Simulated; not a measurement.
KCaF3 (cubic perovskite, Pm-3m) under volume change, the unnamed program at the r²SCAN level (PAW), scaled uniformly.

```csv
V (Å³/atom),E − E(relaxed) (meV/atom),P (GPa),gap on the k-mesh (eV)
15.673,…,…,…
16.189,11.9,3.91,7.45
16.706,…,…,…
17.223,0.0,0.00,7.14
17.739,2.5,-1.51,7.00
18.256,9.5,-2.79,6.87
18.773,20.3,-3.88,6.74
```

Q: What belongs in the gaps?

A: 
- 16.706, E − E(relaxed) (meV/atom): 2.8
- 16.706, P (GPa): 1.79
- 16.706, gap on the k-mesh (eV): 7.29
- 15.673, E − E(relaxed) (meV/atom): 28.4
- 15.673, P (GPa): 6.41
- 15.673, gap on the k-mesh (eV): 7.62

Q: What does a third-order Birch–Murnaghan fit give for V₀, B₀ and B′?

A: V₀ = 17.22 Å³/atom, B₀ = 54.8 GPa, B′ = 4.6.

Q: How does the gap respond to pressure near equilibrium?

A: dE_g/d ln V ≈ -4.9 eV, so dE_g/dP = −(dE_g/d ln V)/B₀ ≈ 89 meV/GPa (for the gap sampled on this mesh).

The first step of the workflow began from a Materials Project structure, measured or hypothetical; the Crystallography Open Database copy checked does not list it. Whether it is the stable phase at ambient conditions was not checked. The cell was relaxed with r²SCAN under the symmetry of its start; of distortions, only those at the zone centre were tested, and some modes there are weakly imaginary.

Potentials: the later of the program's two PAW sets.
